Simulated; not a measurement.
BiTe: what changed settings do

All trials start from this input:

```yaml
crystal:
  lattice:
    - [0.0, 3.235, 3.235]
    - [3.235, 0.0, 3.235]
    - [3.235, 3.235, 0.0]
  atoms:
    - { symbol: Bi, position: [0.0, 0.0, 0.0] }
    - { symbol: Te, position: [0.5, 0.5, 0.5] }
basis:
  ecutwfc: 420
kpoints:
  mp_grid: { grid: [4, 4, 4] }
hamiltonian:
  xc: pbe
scf:
  occupations: { method: gaussian, width: 0.1 }
output:
  forces: true
  stress: true
  eigenvalues: true
```

Command:

```bash
dft run input.yaml --threads 1 --pin off --max-ram 1331MiB --backend cpu --events-out ev --progress --plain --runs-dir out
```

The run converges in 7 SCF iterations on 8 irreducible k-points: pressure 0.65 GPa, no gap.

The inputs are trials, many of them unsound on purpose. Their numbers show the effect of the settings and aren't properties of the material. Each trial's input is given as a difference from the reference's; energies are extrapolated to zero smearing where there is one, and pressure is positive in compression. Charged cells sit in a uniform background, and their pressures hang on that convention.

Trial 1:

```diff
 basis:
-  ecutwfc: 420
+  ecutwfc: "19 Ha"
+  precision: f64
 kpoints:
-  mp_grid: { grid: [4, 4, 4] }
+  mp_grid: { kspacing: 1.4 }
 scf:
+  eigensolver: { kind: davidson, full_accuracy: true }
+  max_iter: 50
 output:
+  populations: true
```

The run converges in 8 SCF iterations on 3 irreducible k-points: energy 769 meV per atom above the reference, pressure 6.38 GPa, no gap.

Trial 2:

```diff
 basis:
+  ecutrho_ratio: 8
```

The run converges in 7 SCF iterations on 8 irreducible k-points: energy 0.01 meV per atom above the reference, pressure 0.65 GPa, no gap.

Trial 3:

```diff
+total_charge: -0.5
 hamiltonian:
-  xc: pbe
+  xc: pw92
 scf:
+  mixing: { algorithm: broyden, ndim: 6, preconditioner: none }
+  initial_density: { chi_scale: 0, normalization: atom }
+  max_iter: 94
```

The run converges in 7 SCF iterations on 8 irreducible k-points: pressure -1.09 GPa (with the neutralising background of the charged cell), no gap.

Trial 4:

```diff
 hamiltonian:
-  xc: pbe
+  xc: pbesol
 output:
+  optics: { e_range: [0, 10], sigma: 0.2 }
```

The run converges in 9 SCF iterations on 8 irreducible k-points: pressure -1.77 GPa, no gap. It warns that optics were asked on partly filled bands.

Trial 5:

```diff
 kpoints:
-  mp_grid: { grid: [4, 4, 4] }
+  mp_grid: { kspacing: 1.0 }
 hamiltonian:
-  xc: pbe
+  xc: lda
 scf:
+  algorithm: density_mixing
+  max_iter: 65
+magnetization:
+  spin_polarized: true
+  initial_magnetization: 6.0
```

The run converges in 16 SCF iterations on 3 irreducible k-points: pressure 2.65 GPa, no gap, cell moment 1.00 μB.

Trial 6:

```diff
 basis:
-  ecutwfc: 420
+  ecutwfc: 400
 kpoints:
-  mp_grid: { grid: [4, 4, 4] }
+  mp_grid: { grid: [2, 2, 2] }
 hamiltonian:
-  xc: pbe
+  xc: pbesol
 scf:
-  occupations: { method: gaussian, width: 0.1 }
+  occupations: { method: cold }
+  max_iter: 80
+  convergence: { dr2_threshold: "1e-9 eV" }
 output:
-  eigenvalues: true
+  eigenvalues: false
```

The run converges in 9 SCF iterations on 3 irreducible k-points: pressure 4.36 GPa. It warns that the cutoff lies under the recommended one, 420 eV for these potentials; that the SCF threshold is loose for the stress.

Trial 7:

```diff
 basis:
-  ecutwfc: 420
+  ecutwfc: 330
 kpoints:
-  mp_grid: { grid: [4, 4, 4] }
+  mp_grid: { grid: [2, 4, 4] }
 scf:
-  occupations: { method: gaussian, width: 0.1 }
+  occupations: { method: fermi_dirac, width: 0.013 }
```

The run converges in 7 SCF iterations on 12 irreducible k-points: energy 3.88 meV per atom below the reference, pressure 0.35 GPa, no gap. It warns that the cutoff lies under the recommended one, 420 eV for these potentials; that the mesh lowers the symmetry.

Trial 8:

```diff
 basis:
+  xc_grid: 2
 kpoints:
-  mp_grid: { grid: [4, 4, 4] }
+  mp_grid: { grid: [4, 3, 1] }
 scf:
+  algorithm: direct_min
+  max_iter: 55
 output:
-  eigenvalues: true
+  eigenvalues: false
```

The run converges in 6 SCF iterations on 7 irreducible k-points: energy 929 meV per atom above the reference, pressure 7.02 GPa. It warns that the mesh lowers the symmetry.

Wall-clock times with 2 atoms in the input: LDA single point (2 runs), 2.4 to 3.3 s each; PBE single point (5 runs), 2.4 to 4.5 s each; PBEsol single point (2 runs), 2.1 to 44 s each. They ran on one thread (processor not recorded). Each time covers all that its run computed. The program was a development build.
